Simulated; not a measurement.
A run. Input:

Input:
```yaml
crystal:
  lattice:
    - [-1.5558514849, 1.5558514849, 5.4907303097]
    - [1.5558514849, -1.5558514849, 5.4907303097]
    - [1.5558514849, 1.5558514849, -5.4907303097]
  atoms:
    - { symbol: Mg, position: [0.6641055104, 0.6641055104, 0.0] }
    - { symbol: Mg, position: [0.3358944896, 0.3358944896, 0.0] }
    - { symbol: Be, position: [0.0, 0.0, 0.0] }
    - { symbol: N, position: [0.8605264919, 0.8605264919, 0.0] }
    - { symbol: N, position: [0.1394735081, 0.1394735081, 0.0] }
kpoints:
  mp_grid: { grid: [11, 11, 11] }
basis: { xc_grid: 2 }
hamiltonian:
  xc: pbesol
  pseudopotentials: { paw: { folder: ./paw }, kind: paw }
scf:
  occupations: { method: fixed }
output:
  optics: { e_range: [0.0, 15.0], de: 0.05, sigma: 0.1, bands: { spectra_wanted_up_to: 12 eV } }
```

Output (shortened):

```
basis.fft_grid_basis auto: the FFT boxes are laid along the combinations [[1, 0, 1], [0, 1, 1], [0, 0, 1]] of the cell's own vectors, 3.112, 3.112 and 5.915 Å …
output.optics: the spectra are integrated over the Brillouin zone by k·p interpolation around the k-points, where levels, occupations, output.optics.sigma and …
Pseudopotential: Mg, paw, valence charge 10
Pseudopotential: Be, paw, valence charge 2
Pseudopotential: N, paw, valence charge 5
Functional definition: PBEsol
Crystal: 5 atoms, lattice volume = 53.165 Å³
Basis set: ecut = 420 eV, 1055 PW (Γ), FFT grids on a1+a3, a2+a3, a3, exchange–correlation on 48×48×80 points (8 copies of the dense FFT grid, shifted against one another)
Bands: 21, of which v1, the nominal top of the filled ones, is band 16 counted from 1 (15 counted from 0)
Symmetry: 16 space group operations
Space group: I4/mmm (ITA 139), of the structure as read, at distance tolerance 3.8e-5 Å
k-points: 126 of 1331
SCF iter   1: F=—  HF=-4676.909258 eV  |F-HF|=—  |Δ(HF+E_count)|=         —  Δρ=8.36e-2  dr2=5.41e0  ethr=3.10e-3  ⟨swp⟩=4.9  Hψ=11439  notcnv=0  defer=361
preconditioner: auto → none
SCF iter   2: F=—  HF=-4676.029238 eV  |F-HF|=—  |Δ(HF+E_count)|=   8.80e-1  Δρ=6.55e-2  dr2=2.30e0  ethr=3.10e-3  ⟨swp⟩=3.0  Hψ=5399  notcnv=0  defer=329
SCF iter   3: F=—  HF=-4675.534182 eV  |F-HF|=—  |Δ(HF+E_count)|=   4.95e-1  Δρ=1.89e-2  dr2=1.99e-1  ethr=3.10e-3  ⟨swp⟩=2.1  Hψ=4568  notcnv=0  defer=325
SCF iter   4: F=—  HF=-4675.518690 eV  |F-HF|=—  |Δ(HF+E_count)|=   1.55e-2  Δρ=5.32e-3  dr2=2.53e-2  ethr=6.21e-4  ⟨swp⟩=2.1  Hψ=3543  notcnv=0  defer=374
SCF iter   5: F=—  HF=-4675.515358 eV  |F-HF|=—  |Δ(HF+E_count)|=   3.33e-3  Δρ=1.34e-3  dr2=6.21e-4  ethr=7.89e-5  ⟨swp⟩=2.0  Hψ=3527  notcnv=0  defer=377
SCF iter   6: F=—  HF=-4675.515623 eV  |F-HF|=—  |Δ(HF+E_count)|=   2.65e-4  Δρ=2.50e-4  dr2=2.55e-5  ethr=1.94e-6  ⟨swp⟩=2.0  Hψ=4788  notcnv=0  defer=378
SCF iter   7: F=—  HF=-4675.515678 eV  |F-HF|=—  |Δ(HF+E_count)|=   5.54e-5  Δρ=3.67e-5  dr2=6.01e-7  ethr=7.96e-8  ⟨swp⟩=2.0  Hψ=3272  notcnv=0  defer=161
SCF iter   8: F=—  HF=-4675.515678 eV  |F-HF|=—  |Δ(HF+E_count)|=   1.24e-7  Δρ=4.44e-6  dr2=1.36e-8  ethr=1.88e-9  ⟨swp⟩=2.0  Hψ=3264  notcnv=0  defer=132
SCF iter  10: F=-4675.515678 eV  HF=-4675.515678 eV  |F-HF|=1.82e-12  |Δ(HF+E_count)|=  1.00e-11  Δρ=2.48e-8  dr2=1.74e-13  ethr=1.00e-12  ⟨swp⟩=9.0  Hψ=10131  notcnv=0
SCF 1 converged in 10 iterations: F = -4675.515678 eV  dr2 = 1.74e-13
NSCF: frozen V_eff on 126 k-points
Optics k sum: 0 of 126 k-points
Optics k sum: 7 of 126 k-points
Optics k sum: 13 of 126 k-points
Optics k sum: 19 of 126 k-points
Optics k sum: 26 of 126 k-points
Optics k sum: 32 of 126 k-points
Optics k sum: 38 of 126 k-points
Optics k sum: 45 of 126 k-points
Optics k sum: 51 of 126 k-points
Optics k sum: 57 of 126 k-points
Optics k sum: 63 of 126 k-points
Optics k sum: 70 of 126 k-points
Optics k sum: 76 of 126 k-points
Optics k sum: 82 of 126 k-points
Optics k sum: 89 of 126 k-points
Optics k sum: 95 of 126 k-points
Optics k sum: 101 of 126 k-points
Optics k sum: 108 of 126 k-points
Optics k sum: 114 of 126 k-points
Optics k sum: 120 of 126 k-points
Optics k sum: 126 of 126 k-points
Optics k sum: 0 of 126 k-points
Optics k sum: 7 of 126 k-points
Optics k sum: 13 of 126 k-points
Optics k sum: 19 of 126 k-points
Optics k sum: 26 of 126 k-points
Optics k sum: 32 of 126 k-points
Optics k sum: 38 of 126 k-points
Optics k sum: 45 of 126 k-points
Optics k sum: 51 of 126 k-points
Optics k sum: 57 of 126 k-points
Optics k sum: 63 of 126 k-points
Optics k sum: 70 of 126 k-points
Optics k sum: 76 of 126 k-points
Optics k sum: 82 of 126 k-points
Optics k sum: 89 of 126 k-points
Optics k sum: 95 of 126 k-points
Optics k sum: 101 of 126 k-points
Optics k sum: 108 of 126 k-points
Optics k sum: 114 of 126 k-points
Optics k sum: 120 of 126 k-points
Optics k sum: 126 of 126 k-points
NSCF: frozen V_eff on 1 k-points
NSCF: frozen V_eff on 1 k-points
NSCF: frozen V_eff on 1 k-points
NSCF: frozen V_eff on 1 k-points
NSCF: frozen V_eff on 1 k-points
NSCF: frozen V_eff on 1 k-points
output.optics: what the bands over the 33 summed would add to eps1, eps2 and the energy-loss function is held between a lower and an upper bound (8 Lanczos …
SCF converged after 10 iterations
Free energy (F): -4675.515678 eV
Harris-Foulkes:  -4675.515678 eV  (|F-HF|=1.82e-12)
Internal energy: -4675.515678 eV  (E = F + TS)
E sigma→0 (E₀):  -4675.515678 eV
Fermi energy:    7.377693 eV
--- Per-component energies (eV) ---
  E_band       = -628.490328
  E_kinetic    = 421.611272
  E_local      = -3746.805554  (includes V_loc(G=0)·N_el)
  E_nonlocal   = 465.303139
  E_hartree    = 1298.774438
  E_xc         = -192.731882
  E_vxc        = -241.621466  (∫ρ·V_xc dr)
  E_paw        = -881.683605  (= ΣΔE_a)
  E_vpaw       = -124.527782  (= ΣTr[D̂ρ^β])
  E_aug_tail   = 0.001185  (compensation charges beyond the density's cutoff)
  E_ewald      = -2040.168125
  E_core_change = 0.183454  (= ΣΔE_core)
  E_smearing   =  0.000000  (= −TS)
  E_closure    = 0.000000  (closes the sum)
  Σ components = -4675.515678   (vs F -4675.515678, Δ=0.00e0)
  [band-id]    e_kinetic+e_local+e_nonlocal+2·e_hartree+e_vxc+e_vpaw+e_augmentation_tail = -628.490328   (vs E_band -628.490328, Δ=4.10e-8)
--- Band table (eV; the first three rows and the last of 126) ---
  k-point 0: bands = ["-66.2003", "-66.1921", "-33.2230", "-33.1831", "-33.1187", "-33.1187", "-33.0962", "-33.0962", "-6.8478", "-5.8895", "1.9313", "5.3574", "6.6427", "6.6427", "6.7448", "6.7448", "8.3257", "13.7847", "15.1011", "15.5270", "16.1318"]
  k-point 1: bands = ["-66.1997", "-66.1922", "-33.2217", "-33.1853", "-33.1210", "-33.1175", "-33.1000", "-33.0976", "-6.7123", "-5.8135", "2.1031", "5.2745", "5.7542", "6.3257", "6.3914", "6.4845", "9.2574", "14.3562", "14.6802", "15.3213", "15.5302"]
  k-point 2: bands = ["-66.1982", "-66.1924", "-33.2178", "-33.1899", "-33.1270", "-33.1151", "-33.1100", "-33.1015", "-6.3389", "-5.6171", "2.5987", "4.5769", "5.0063", "5.5941", "5.6077", "6.0504", "10.3111", "13.9582", "14.3761", "15.6563", "16.1461"]
  k-point 125: bands = ["-66.1999", "-66.1922", "-33.2201", "-33.1866", "-33.1200", "-33.1182", "-33.0984", "-33.0963", "-6.6330", "-6.0391", "2.8424", "3.6643", "5.8457", "6.1883", "7.0382", "7.3756", "9.9633", "13.1825", "14.5807", "15.2169", "15.8175"]
```

Cost: about 80 core-seconds (a rough figure) on shared cores.

The start of the workflow was typed in or built on a structure type; neither database checked (COD, Materials Project) lists it. Whether it is the stable phase at ambient conditions was not checked. The PBEsol relaxation kept the symmetry of its start; whether a distortion lowers the energy is not shown.

Potentials: the earlier of the program's two PAW sets. The files were generated under PBE; for other functionals the program regenerates the frozen cores, and for LDA and PBEsol the local potential too.

The program is a plane-wave DFT code.
